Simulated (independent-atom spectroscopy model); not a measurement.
X-ray reflectivity of LiNbO₃ / Ni / Sc / Si

Calculated: specular X-ray reflectivity by Parratt recursion with Névot-Croce roughness and Henke factors; no beam divergence or background; θ is the grazing angle of incidence, not 2θ. Photon energy 8047.8 eV; layers from the top.

```tsv
layer	density (g/cm³)	thickness (nm)	roughness of its top (nm)
LiNbO₃	4.49	26.5	0.12
Ni	7.62	5.44	0.26
Sc	2.57	21	0.78
Si	2.33	substrate	0.14
```

(θ (°), log₁₀ R): (0.070, -0.01), (0.090, -0.01), (0.110, -0.01), (0.130, -0.02), (0.150, -0.02), (0.170, -0.02), (0.190, -0.03), (0.210, -0.03), (0.230, -0.04), (0.250, -0.05), (0.270, -0.07), (0.290, -0.13), (0.310, -0.43), (0.330, -1.19), (0.350, -0.49), (0.370, -0.61), (0.390, -1.23), (0.410, -1.77), (0.430, -1.06), (0.450, -0.92), (0.470, -1.05), (0.490, -1.45), (0.510, -2.27), (0.530, -1.89), (0.550, -1.50), (0.570, -1.43), (0.590, -1.57), (0.610, -1.94), (0.630, -2.78), (0.650, -2.96), (0.670, -2.23), (0.690, -2.02), (0.710, -2.06), (0.730, -2.31), (0.750, -2.83), (0.770, -3.63), (0.790, -3.17), (0.810, -2.81), (0.830, -2.72), (0.850, -2.81), (0.870, -3.03), (0.890, -3.17), (0.910, -3.07), (0.930, -2.99), (0.950, -3.09), (0.970, -3.42), (0.990, -3.80), (1.010, -3.52), (1.030, -3.17), (1.050, -2.99), (1.070, -2.97), (1.090, -3.12), (1.110, -3.54), (1.130, -4.88), (1.150, -3.91), (1.170, -3.33), (1.190, -3.12), (1.210, -3.10), (1.230, -3.23), (1.250, -3.55)

The reflectivity stays below one half from 0.31° on. Away from its ends the grid shows 8 minima deeper than 0.02 in log₁₀ R, and log₁₀ R is -3.5 at 1.25°.
